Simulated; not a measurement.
KMgF3:
Space group Pm-3m (No. 221); a = b = c = 3.991 Å, α = β = γ = 90.00°

| atom | site | symmetry | x | y | z |
|---|---|---|---|---|---|
| K | 1b | m-3m | 0.5000 | 0.5000 | 0.5000 |
| Mg | 1a | m-3m | 0.0000 | 0.0000 | 0.0000 |
| F | 3d | 4/mm.m | 0.0000 | 0.0000 | 0.5000 |

Relaxed with PBEsol.

Task: Decompose the optical modes at the zone centre into irreducible representations, and say which are infrared and Raman allowed.

Result: Point group m-3m: Γ_opt = 3T1u + T2u. Infrared: T1u. Raman: none.

Task: Assign frequencies (DFPT, DFT-PBEsol with PAW potentials; without the LO–TO term).

Result: T1u 142, T2u 181, T1u 281, T1u 462 cm⁻¹.

The PBEsol relaxation kept the symmetry of its start; phonons on a q-mesh show no instability.

Potentials: the later of the program's two PAW sets.
